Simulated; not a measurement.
Task: Monolayer PdF₂ (flat square MX2-type, P4/mmm in the vacuum cell, 3 atoms) is relaxed with r²SCAN+D4 (plane waves, PAW). What in-plane lattice constant results?

Result: a = 3.951 Å.

Electronic character: metallic. Work function: 6.45 eV. Magnetic order: ferromagnetic. Net moment: 0.16 μB per cell. Bader charges: Pd +1.23, F -0.61 e.

The layer was typed in or built on a layer type; whether it exists free-standing was not checked. It is flat by the symmetry kept. The r²SCAN+D4 relaxation kept the symmetry of its start; whether a distortion lowers the energy is not shown. Spin order of the final state: ferromagnetic, the only order run, not a proven ground state. The cell computed holds one magnetic atom, so no antiferromagnetic order was within reach. Other orbital occupations within this spin state were not tried. No Hubbard U is applied.

Potentials: the later of the program's two PAW sets.
